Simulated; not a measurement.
BeS:
```yaml
crystal:
  lattice:
    - [0.00000, 2.39805, 2.39805]
    - [2.39805, 0.00000, 2.39805]
    - [2.39805, 2.39805, 0.00000]
  atoms:
    - { symbol: Be, position: [0.00000, 0.00000, 0.00000] }
    - { symbol: S, position: [0.25000, 0.25000, 0.25000] }
```

Cartesian axes are those of the cell as given.

Question: Give the high-frequency dielectric tensor and the Born effective charge tensors of the independent atoms from DFPT, the unnamed program at the LDA level (PAW).

Answer: 
ε∞:
```
5.43  0.00  0.00
0.00  5.43  0.00
0.00  0.00  5.43
```
Z* of atom 1 (Be), rows: field, columns: displacement, in e:
```
1.54  0.00  0.00
0.00  1.54  0.00
0.00  0.00  1.54
```
Z* of atom 2 (S), rows: field, columns: displacement, in e:
```
-1.54   0.00   0.00
 0.00  -1.54   0.00
 0.00   0.00  -1.54
```

Space group F-43m (zinc blende). The cell was relaxed with LDA under the symmetry of its start.

Potentials: the earlier of the program's two PAW sets. The files were generated under PBE; for other functionals the program regenerates the frozen cores, and for LDA and PBEsol the local potential too.
